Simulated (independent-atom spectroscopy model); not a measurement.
Simulated primary fluorescence of a thick homogeneous sample (Sherman equation, xraylib cascade cross sections); no secondary enhancement or detector response. Only a fixed set of main lines is modelled (Kα, Kβ; from Sc Lℓ, Lη, Lα, Lβ1-4,6,15, Lγ1-3; from Gd Mα and Mβ, which are rough), and Siegbahn partners within 80 eV are merged at their weighted mean. Lines under 1 keV or 0.3 % are left out. Conditions: 40 keV photons, incidence 60°, take-off 40° from the surface.

Task: Every element of the compound shows at least one peak. Which elements are present, and in what ratio?

```tsv
energy (keV)	relative intensity
3.604	0.55
3.844	0.34
7.472	0.85
26.111	52.9
26.359	100.0
29.710	33.1
30.393	6.6
```

Result: NiSb. Assignments: 3.604 Sb Lα1,2, 3.844 Sb Lβ1, 7.472 Ni Kα1,2, 26.111 Sb Kα2, 26.359 Sb Kα1, 29.710 Sb Kβ1,3, 30.393 Sb Kβ2. In a thick sample the intensity ratios also depend on absorption in the matrix, so the composition follows only by matching a full calculation.
